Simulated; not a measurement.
La₂MgSe₄: La-139 NMR of the central transition

Cell: a computed structure from the Materials Project (it need not be an observed phase), atoms as given.

```cif
data_La2MgSe4
_symmetry_space_group_name_H-M 'I-42d'
_symmetry_Int_Tables_number 122
_cell_length_a 8.8251
_cell_length_b 8.8251
_cell_length_c 9.3688
_cell_angle_alpha 90.000
_cell_angle_beta 90.000
_cell_angle_gamma 90.000
loop_
_atom_site_label
_atom_site_type_symbol
_atom_site_symmetry_multiplicity
_atom_site_Wyckoff_symbol
_atom_site_fract_x
_atom_site_fract_y
_atom_site_fract_z
La La 8 d 0.1327 0.2500 0.6250
Mg Mg 4 a 0.0000 0.0000 0.0000
Se Se 16 e 0.0683 0.1993 0.3070
```

One atom of each set is listed; the run and its k-mesh use a cell of 14 atoms with edges of 7.80, 7.80, 7.80 Å.

All values are calculated (DFT, r2SCAN, plane waves and PAW, scalar-relativistic, 500 eV cutoff, Γ-centred 5×5×5 k-points, Fermi–Dirac smearing 0.02 eV), not measured.

La-139 has I = 7/2 and Q = 206.0 mb (Pyykkö 2018); at 7.05 T its Larmor frequency is ν₀ = 42.7 MHz (from the bare nuclear moment; shielding lowers the observed one by a per cent or two). Only the quadrupole interaction is simulated: positions count from each site's isotropic chemical shift, and shift anisotropy, dipolar and J coupling are left out.

Task: Simulate the second-order pattern (static powder, Gaussian broadening 60 kHz) of site La (8 Se at 2.94–3.40 Å).

Result: The calculation gives C_Q = 49.0 MHz and η = 0.58, so ν_Q = 3.50 MHz and the centre of gravity lies at -3726 ppm (-159 kHz).

offset (kHz), height and a bar:
```
   -817.7          1 
   -762.8         16 #####
   -707.9         38 ###########
   -652.9         43 #############
   -598.0         45 #############
   -543.0         48 ##############
   -488.1         51 ###############
   -433.2         55 ################
   -378.2         60 ##################
   -323.3         67 ####################
   -268.4         79 ########################
   -213.4        100 ##############################
   -158.5         94 ############################
   -103.6         81 ########################
    -48.6         77 #######################
      6.3         76 #######################
     61.3         71 #####################
    116.2         89 ###########################
    171.1         91 ###########################
    226.1         52 ###############
    281.0         42 ############
    335.9         35 ###########
    390.9         14 ####
    445.8          1
```

Without spin–orbit coupling (the program notes it for La) the gradients can shift by some per cent, and by up to a factor of two, as the program warns.

Time and hardware: the run behind this (14 atoms in its input) took 3.5 min on one thread of Arm Neoverse V2, with a peak memory of 1.7 GiB. Command: `dft run input.yaml --threads 1 --pin off --max-ram 3072MiB --backend cpu --events-out ev --progress --plain --runs-dir out`. The host was shared, so the time is rough. The program was a development build.
